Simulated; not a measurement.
## Data sheet: YbSi$_{2}$ (DFT)

YbSi2:
```yaml
crystal:
  lattice:
    - [3.96623, 0.00000, 0.00000]
    - [-1.98312, 3.43486, 0.00000]
    - [0.00000, 0.00000, 3.75644]
  atoms:
    - { symbol: Yb, position: [0.00000, 0.00000, 0.00000] }
    - { symbol: Si, position: [0.66667, 0.33333, 0.50000] }
    - { symbol: Si, position: [0.33333, 0.66667, 0.50000] }
```

Space group P6/mmm (No. 191); conventional cell a = b = 3.966 Å, c = 3.756 Å, α = β = 90.00°, γ = 120.00°.

Method: LDA in a plane-wave PAW code. Geometry: relaxed at this level of theory. Other levels are named where they apply.

### Cell and energy

* **Volume per atom**: 17.06 Å³
* **Density**: 7.44 g/cm³
* **Formation energy from the elements (no fitted shifts)**: -0.59 eV/atom

### Electronic structure

* **Electronic character**: metallic (no gap)
* **Density of states at the Fermi level**: 0.25 states/eV per atom (mean over ±0.08 eV)

### Mechanics

* **Bulk modulus (Birch–Murnaghan fit)**: 85.2 GPa
* **Pressure derivative B′**: 4.9
* **Elastic constants (relaxed ions, GPa)**: C11 = 180, C12 = 115, C13 = 37.6, C33 = 121, C44 = 75.5
* **Mechanical stability**: stable (all eigenvalues of C positive)
* **Hill bulk and shear moduli**: 90.5 and 51.7 GPa
* **Young's modulus**: 130 GPa
* **Poisson's ratio**: 0.26
* **Debye temperature from the elastic constants**: 339 K

### Phonons

- Highest zone-centre frequency: 468 cm^-1
- Zone-centre stability: no imaginary mode at Γ

The workflow started from a Materials Project entry (that database holds measured and hypothetical structures alike); the Crystallography Open Database files this formula in space group No. 191, but the cells were not matched. Its standing as an ambient phase is unchecked. The LDA relaxation kept the symmetry of its start. The run is not spin-polarised. The 4f shell is in the valence. No Hubbard U is applied. As this level gives no gap, shear constants depend on the k-mesh and smearing (Fermi–Dirac, 0.1 eV here). As this level gives no gap, phonon frequencies hold no LO–TO term and depend on the k-mesh and smearing (Fermi–Dirac, 0.1 eV here). The references are the lowest solids computed at this level, not always the standard phases. Spin–orbit coupling is left out wherever it is not named.

Potentials: the later of the program's two PAW sets.
